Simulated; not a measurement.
# Property card for BeTe

BeTe:
```cif
data_BeTe
_chemical_formula_sum 'Be1 Te1'
_space_group_name_H-M_alt 'P 1'
_space_group_IT_number 1
_cell_length_a 3.79763
_cell_length_b 3.79763
_cell_length_c 3.79763
_cell_angle_alpha 60.000
_cell_angle_beta 60.000
_cell_angle_gamma 60.000
loop_
_space_group_symop_operation_xyz
  'x, y, z'
loop_
_atom_site_label
_atom_site_type_symbol
_atom_site_fract_x
_atom_site_fract_y
_atom_site_fract_z
_atom_site_occupancy
Be1 Be 0.00000 0.00000 0.00000 1
Te1 Te 0.50000 0.50000 0.50000 1
```

Space group Fm-3m (No. 225), rock salt; conventional cell a = b = c = 5.3707 Å, α = β = γ = 90.00°.

Method: plane-wave PAW r²SCAN. Structure relaxed to zero pressure with the same functional. Other levels are named where they apply.

**Cell and energy**

```yaml
volume_per_atom: 19.36 Å³
density: 5.86 g/cm³
Formation energy from the elements (no fitted shifts): 0.12 eV/atom
```

**Electronic structure**

```yaml
electronic_character: metallic (no gap)
Density of states at the Fermi level: 0.28 states/eV per atom (mean over ±0.08 eV)
Gap with spin–orbit coupling: none (metallic)
```

**Mechanics**

```yaml
Bulk modulus (Birch–Murnaghan fit): 67.8 GPa
Pressure derivative B′: 4.0
Elastic constants (relaxed ions, GPa): C11 = 111, C12 = 46.2, C44 = 48.4
mechanical_stability: stable (all eigenvalues of C positive)
hill_bulk_and_shear_moduli: 67.8 and 41.2 GPa
Young's modulus: 103 GPa
Poisson's ratio: 0.25
debye_temperature_from_the_elastic_constants: 326 K
```

**Charges**

```yaml
bader_charges: Be +1.42, Te -1.42 e
```

The start of the workflow was typed in or built on a structure type; neither database checked (COD, Materials Project) lists it. COD files the formula under space group No. 216, so this cell is another polymorph or a model. Its standing as an ambient phase is unchecked. Symmetry was held in the r²SCAN relaxation; whether a distortion lowers the energy is not shown. As this level gives no gap, shear constants depend on the k-mesh and smearing (Fermi–Dirac, 0.1 eV here). The references are the lowest solids computed at this level, not always the standard phases. Scalar-relativistic: spin–orbit coupling is off unless named, which matters more the heavier the elements.

Potentials: the earlier of the program's two PAW sets. The files were generated under PBE; for other functionals the program regenerates the frozen cores, and for LDA and PBEsol the local potential too.
